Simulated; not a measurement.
Ce (fcc (Cu type)) in a non-magnetic state, like the collapsed α phase and unlike γ-Ce with its local 4f moments, relaxed and computed with several functionals (plane waves, PAW).

```csv
functional,a (Å),B₀ by P(V) fit (GPa),K_Hill (GPa),G_Hill (GPa),Θ_D (K)
LDA,4.521,56.6,55.7,36.8,221
PBE+D3(BJ),___,___,___,___,___
r²SCAN+D4,4.638,45.1,44.5,37.6,225
PBE,4.732,38.4,37.1,32.4,211
PBEsol,4.576,49.7,49.1,36.0,220
r²SCAN,4.662,43.1,42.4,36.5,222
```

Task: Fill in the missing entries.

Result: 
- PBE+D3(BJ), a (Å): 4.592
- PBE+D3(BJ), B₀ by P(V) fit (GPa): 47.3
- PBE+D3(BJ), K_Hill (GPa): 46.7
- PBE+D3(BJ), G_Hill (GPa): 37.0
- PBE+D3(BJ), Θ_D (K): 223

The 4f shell is in the valence, and the state reached may lie above the lowest one. Relaxed far from the cell of γ-Ce, the fcc phase at room temperature (measured a = 5.16 Å): Ce, fcc (Cu type) with LDA; Ce, fcc (Cu type) with PBE+D3(BJ); Ce, fcc (Cu type) with r²SCAN+D4; Ce, fcc (Cu type) with PBE; Ce, fcc (Cu type) with PBEsol; Ce, fcc (Cu type) with r²SCAN. Began spin-polarised and lost the moments: Ce, fcc (Cu type) with LDA; Ce, fcc (Cu type) with PBE+D3(BJ); Ce, fcc (Cu type) with r²SCAN+D4; Ce, fcc (Cu type) with PBE; Ce, fcc (Cu type) with PBEsol; Ce, fcc (Cu type) with r²SCAN. All cells were relaxed under the symmetry of their starts (and spin orders); stability against distortions was not tested throughout. No Hubbard U is applied. Spin–orbit coupling is left out wherever it is not named.

Potentials: the later of the program's two PAW sets.

The program is a plane-wave DFT code.
